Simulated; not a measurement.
# Fields on a plane of GaAs (space group P4/mmm)

```yaml
crystal:
  lattice:
    - [2.64776, 0.00000, 0.00000]
    - [0.00000, 2.65149, 0.00000]
    - [0.00000, 0.00000, 5.29889]
  atoms:
    - { symbol: Ga, position: [0.00000, 0.00000, 0.50000] }
    - { symbol: As, position: [0.00000, 0.00000, 0.00000] }
```

The slice is a (001) plane (indices of the conventional cell) through the point (0.000, 0.000, 0.000) (fractional), spanned by u = [100] and v = [010] in vectors of this cell: u (2.65 Å) and v (2.65 Å, at 90° to u). It covers one period; positions are fractions (u, v).

Atoms on it: As at (0.00, 0.00).

All values below come from LDA (plane waves to 420 eV, PAW, scalar-relativistic). k mesh 17×17×9. Inside the PAW spheres the values are not all-electron values, and peaks at nuclei hang on which shells count as valence. GaAs was relaxed with its symmetry unable to fall. The relaxation of GaAs began in Pmm2 and ended in this group. This structure of GaAs comes from the Materials Project and wasn't matched to a measured cell, so whether it has been observed is unchecked; the measured ambient cells at hand have space group No. 216.

```
|xxxxxx+#%@@@@@@%%%@@@@@@%#+xxxxx|
|xxxxxx*#@@@@@@%%%%%@@@@@@#*xxxxx|
|xxxxxx*%@@@@@%%%%%%%@@@@@%*xxxxx|
|xxxxx*#%@@@@@%%%#%%%@@@@@%#*xxxx|
|xxxx*#%@@@@@%%#####%%@@@@@%#*xxx|
|x+**#%@@@@@%%##***##%%@@@@@%#**+|
|###%%@@@@@%%##*+++*##%%@@@@@%%##|
|%%@@@@@@@%%##*++=++*##%%@@@@@@@%|
|@@@@@@@@%%##*+==-==+*##%%@@@@@@@|
|@@@@@@@%%##*+=--:--=+*##%%@@@@@@|
|@@@@@@%%##*+=-:::::-=+*##%%@@@@@|
|@@@@%%%##*+=-:.....:-=+*##%%%@@@|
|@@@%%%##*+=-:..   ..:-=+*##%%%@@|
|@@%%%##*+=-:..     ..:-=+*##%%%@|
|%%%%##*++=-:.       .:-=++*##%%%|
|%%%%##*+=-::.       .::-=+*##%%%|
|%%%%##*++=-:.       .:-=++*##%%%|
|@@%%%##*+=-:..     ..:-=+*##%%%@|
|@@@%%%##*+=-:..   ..:-=+*##%%%@@|
|@@@@%%%##*+=-:.....:-=+*##%%%@@@|
|@@@@@@%%##*+=-:::::-=+*##%%@@@@@|
|@@@@@@@%%##*+=--:--=+*##%%@@@@@@|
|@@@@@@@@%%##*+==-==+*##%%@@@@@@@|
|%%@@@@@@@%%##*++=++*##%%@@@@@@@%|
|###%%@@@@@%%##*+++*##%%@@@@@%%##|
|x+**#%@@@@@%%##***##%%@@@@@%#**+|
|xxxx*#%@@@@@%%#####%%@@@@@%#*xxx|
|xxxxx*#%@@@@@%%%#%%%@@@@@%#*xxxx|
|xxxxxx*%@@@@@%%%%%%%@@@@@%*xxxxx|
|xxxxxx*#@@@@@@%%%%%@@@@@@#*xxxxx|
|xxxxxx+#%@@@@@@%%%@@@@@@%#+xxxxx|
|xxxxxxx#%@@@@@@%%%@@@@@@%#xxxxxx|
```
Scale: ten equal steps from 0.10 (start of ' ') to 0.64 (end of '@'), in the order ' .:-=+*#%@'. Values: electron localisation function (ELF). The map has 32 points along u (one character each, u = 0 at the left) and 32 along v (v = 0 in the bottom row). Points within 0.5 Å of a nucleus are blanked (x), as the pseudised field means little there.

```
|99998776543322222222233456778999|
|99988765443322222222233445678899|
|99887765433222222222223345677889|
|88877655433222211122223345567788|
|77776654332222111112222334566777|
|77665544332221111111222334455667|
|66555443322211111111122233445556|
|55444333222111111111112223334445|
|44433332222111111111112222333344|
|33333222221111000001111222223333|
|33322222111110000000111112222233|
|22222221111100000000011111222222|
|22222211111000000000001111122222|
|22222111110000000000000111112222|
|22221111110000000000000111111222|
|22221111110000000000000111111222|
|22221111110000000000000111111222|
|22222111110000000000000111112222|
|22222211111000000000001111122222|
|22222221111100000000011111222222|
|33322222111110000000111112222233|
|33333222221111000001111222223333|
|44433332222111111111112222333344|
|55444333222111111111112223334445|
|66555443322211111111122233445556|
|77665544332221111111222334455667|
|77776654332222111112222334566777|
|88877655433222211122223345567788|
|99887765433222222222223345677889|
|99988765443322222222233445678899|
|99998776543322222222233456778999|
|99998776543322222222233456778999|
```
Scale: ten equal steps from -0.99 (start of '0') to 1.53 (end of '9'), in the order '0123456789'. Values: log₁₀ of the valence density in e/Å³. The map has 32 points along u (one character each, u = 0 at the left) and 32 along v (v = 0 in the bottom row). The scale is logarithmic, as a density can span decades between atoms and voids.

Density on the As–As line (2.65 Å) at its midpoint: 0.37 e/Å³
ELF at that point: 0.58
